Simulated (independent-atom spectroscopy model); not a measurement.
# Photoelectron survey of CaH₄SO₆

Material: CaH₄SO₆, density 2.25 g/cm³ (from a DFT-relaxed cell). Peak areas are calculated for a homogeneous solid (computed cross sections, dipole angular factors, TPP-2M paths, tabulated binding energies of the elements, no chemical shifts). The TPP-2M gap parameter is set to 0, which shortens the paths if the solid is an insulator. Listed are full shells bound by more than 14 eV, with kinetic energy above 150 eV and area above 1 % of the strongest (a doublet is listed only if both partners pass the cuts on binding and kinetic energy, and then whole if its stronger partner passes 1 %); Auger lines and the 2s levels of N, O and F are left out, and shallow levels are bands in real solids.

Conditions: photon energy 1486.7 eV, 54.7° between source and analyser.

```
binding energy (eV)  assignment  relative intensity
               25.4       Ca 3p                 4.0
               44.3       Ca 3s                 2.8
              162.5     S 2p3/2                 8.1
              163.6     S 2p1/2                 4.1
              230.9        S 2s                10.2
              346.2    Ca 2p3/2                21.6
              349.7    Ca 2p1/2                11.1
              438.4       Ca 2s                16.1
              532.0        O 1s               100.0
```

Q: How do the shares of the listed intensity compare with the atomic fractions?

A: O: 56.2 % of the intensity, 50.0 % of the atoms; Ca: 31.2 % of the intensity, 8.3 % of the atoms; S: 12.6 % of the intensity, 8.3 % of the atoms. Subshell cross sections and mean free paths differ from peak to peak. No peak is listed for H (not excited, outside the range or under the cut).
